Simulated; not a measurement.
Co3O4:
```
Co3O4
1.0
    0.00000     4.02085     4.02085
    4.02085     0.00000     4.02085
    4.02085     4.02085     0.00000
Co O
6 8
Direct
  0.87500   0.37500   0.37500
  0.37500   0.87500   0.37500
  0.37500   0.37500   0.87500
  0.75000   0.75000   0.75000
  0.00000   0.00000   0.00000
  0.37500   0.37500   0.37500
  0.61170   0.61170   0.61170
  0.13830   0.13830   0.13830
  0.13830   0.13830   0.58510
  0.61170   0.61170   0.16490
  0.61170   0.16490   0.61170
  0.13830   0.58510   0.13830
  0.16490   0.61170   0.61170
  0.58510   0.13830   0.13830
```
The run is spin-polarised; directions of the spins, atom by atom: 0 0 0 ↓ ↑ 0 0 0 0 0 0 0 0 0.

Relaxed with r²SCAN. Special points in fractions of this cell's reciprocal vectors: Γ (0.000, 0.000, 0.000); X (0.500, 0.000, 0.500); U (0.625, 0.250, 0.625); K (0.375, 0.375, 0.750); L (0.500, 0.500, 0.500); W (0.500, 0.250, 0.750).

Problem. List the band energies nearest the valence-band maximum at these points for the unnamed program at the r²SCAN level (PAW).

Solution. In eV from the valence-band maximum; about four levels below and three above (degenerate sets whole), none deeper than 8.9 eV; points with the same levels are listed once.

| k | below | above |
|---|---|---|
| Γ ↑ | -0.67 -0.67 -0.67 -0.42 -0.42 | 1.91 1.91 1.91 |
| X ↑ | -0.29 -0.28 -0.28 0.00 | 1.09 1.49 1.49 |
| U ↑ | -0.43 -0.34 -0.18 -0.05 | 1.27 1.64 1.64 |
| L ↑ | -0.64 -0.48 -0.13 -0.13 | 1.73 1.73 2.01 |
| W ↑ | -0.46 -0.40 -0.12 -0.06 | 1.28 1.49 1.87 1.88 |

Space group Fd-3m. The first step of the workflow began from a Materials Project structure, measured or hypothetical; the Crystallography Open Database files this formula in space group No. 227, but the cells were not matched. Whether it is the stable phase at ambient conditions was not checked. Symmetry was held in the r²SCAN relaxation, as lowered by the spin order; its stability against distortions is not shown here. The final state is antiferromagnetic, chosen from 2 collinear starts compared on coarse meshes (ties went to the first, and starts can fall back to one state), not a proven ground state. Other orbital occupations within this spin state were not tried. No Hubbard U is applied. Point labels and valley counts follow the cell and symmetry of the run, lower than the named group.

Potentials: the later of the program's two PAW sets.
